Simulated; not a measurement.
According to the unnamed program at the r²SCAN+D4 level (PAW), PbI₂ in the trigonal phase (R-3m; Pb on 3a, Pb on 3b, I on 6c, I on 6c) relaxes to a = 4.594 Å, c = 42.851 Å. Pb on 3a has 6 nearest neighbours from 3.25 Å (octahedral); Pb on 3b has 6 nearest neighbours from 3.25 Å (octahedral); I on 6c has 3 nearest neighbours from 3.25 Å (trigonal pyramidal); I on 6c has 3 nearest neighbours from 3.25 Å (trigonal pyramidal). Its formation energy from the elements is -0.75 eV/atom, with no fitted shifts.

The Kohn–Sham gap is 2.68 eV (direct). The valence maximum lies at Γ and the conduction minimum at Γ. The screened hybrid HSE06 puts the gap at 3.00 eV. Gap from r²SCAN+D4 with spin–orbit coupling: 1.81 eV. The electron mass is 0.26, 0.26, 1.8 mₑ (principal values). The hole mass is 0.65, 2.0, 2.0 mₑ (principal values).

An equation-of-state fit gives a bulk modulus of 112 kbar. The relaxed-ion elastic constants in GPa are C11 = 25.2, C12 = 8.9, C13 = 7.2, C14 = -1.3, C33 = 15.3, C44 = 4.8. The elastic constants imply a Debye temperature near 95.9 K. Bader charges are Pb +1.01, I -0.50 e.

The workflow started from a Materials Project entry (that database holds measured and hypothetical structures alike); the Crystallography Open Database files this formula in space group No. 166, but the cells were not matched. It is not the phase usual at ambient conditions (space group No. 164). The r²SCAN+D4 relaxation kept the symmetry of its start; its stability against distortions is not shown here. The references are the lowest solids computed at this level, not always the standard phases. Scalar-relativistic: spin–orbit coupling is off unless named, which matters more the heavier the elements.

Potentials: the later of the program's two PAW sets.
